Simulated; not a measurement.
An input:

Input:
```yaml
crystal:
  lattice:
    - [1.48092, -4.50303, 0.0]
    - [1.48092, 4.50303, 0.0]
    - [0.0, 0.0, 3.7168]
  atoms:
    - { symbol: Al, position: [0.639, 0.361, 0.25], spin: 0.0 }
    - { symbol: Ni, position: [0.918, 0.082, 0.25], spin: 2.0 }
    - { symbol: Al, position: [0.361, 0.639, 0.75], spin: 0.0 }
    - { symbol: Ni, position: [0.082, 0.918, 0.75], spin: 2.0 }
kpoints:
  mp_grid: { grid: [12, 12, 9] }
basis: { xc_grid: 2 }
hamiltonian:
  xc: pbesol
  pseudopotentials: { paw: { folder: ./paw }, kind: paw }
magnetization: { spin_polarized: true }
scf:
  occupations: { method: gaussian, width: 0.1 }
relax:
  f_tol: 0.02
  max_steps: 150
  cell: {}
output: { eigenvalues: true, populations: true }
```

Question: How many symmetry operations and irreducible k-points will the run report?

Answer: 8 operations, 215 of 1296 k-points.

Question: With a cutoff of 420 eV, how many plane waves at Γ?

Answer: 947.

It took very roughly 9 core-minutes on shared server cores.

Space group Cmcm. The start of the workflow was typed in or built on a structure type; neither database checked (COD, Materials Project) lists it. It is not the phase usual at ambient conditions (space group No. 221). The PBEsol relaxation kept the symmetry of its start; its stability against distortions is not shown here. The workflow began spin-polarised and lost its moments.

Potentials: the earlier of the program's two PAW sets. The files were generated under PBE; for other functionals the program regenerates the frozen cores, and for LDA and PBEsol the local potential too.

The program is a plane-wave DFT code.
